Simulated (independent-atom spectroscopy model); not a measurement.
NdV₂Fe₅Co₅: electron backscattering and penetration

Material: NdV₂Fe₅Co₅, density 8.086 g/cm³ (from a DFT-relaxed cell). Monte Carlo simulation with 6000 electron tracks, free-atom Dirac elastic cross sections and the Joy-Luo stopping power; no straggling, secondaries or channelling.

Beam tilt 60° from the normal.

```
beam (keV)  backscatter coefficient  mean exit energy / beam energy  depth holding 99 % of tracks (nm)  median deposition depth (nm)  radius holding 90 % of exits (nm)
         7                     0.50                            0.77                                180                            47                                110
        10                     0.50                            0.77                                320                            85                                200
        30                     0.51                            0.79                               2000                           540                               1300
```

Run: 1.0 s of CPU time on 1 thread of Intel(R) Xeon(R) Processor @ 2.60GHz (shared host), peak memory 0.87 GiB.
